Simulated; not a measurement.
TlI:
```
TlI
1.0
    4.24541     0.00000     0.00000
    0.00000     4.24541     0.00000
    0.00000     0.00000     4.24541
Tl I
1 1
Cartesian
  0.00000   0.00000   0.00000
  2.12270   2.12270   2.12270
```

Cartesian axes are those of the cell as given.

Q: Give the high-frequency dielectric tensor and the Born effective charge tensors of the independent atoms from DFPT, the unnamed program at the r²SCAN+D4 level (PAW).

A: 
ε∞:
```
6.17  0.00  0.00
0.00  6.17  0.00
0.00  0.00  6.17
```
Z* of atom 1 (Tl), rows: field, columns: displacement, in e:
```
2.17  0.00  0.00
0.00  2.17  0.00
0.00  0.00  2.17
```
Z* of atom 2 (I), rows: field, columns: displacement, in e:
```
-2.17   0.00   0.00
 0.00  -2.17   0.00
 0.00   0.00  -2.17
```

Static charges for comparison (Bader): Tl1 +0.62, I2 -0.62 e. Born charges measure polarisation by displacement and can exceed these by far.

Space group Pm-3m (CsCl type). The workflow started from a Materials Project entry (that database holds measured and hypothetical structures alike); the Crystallography Open Database files this formula in space group No. 221, but the cells were not matched. Its standing as an ambient phase is unchecked. The cell was relaxed with r²SCAN+D4 under the symmetry of its start; whether a distortion lowers the energy is not shown. Spin–orbit coupling is left out wherever it is not named.

Potentials: the later of the program's two PAW sets.
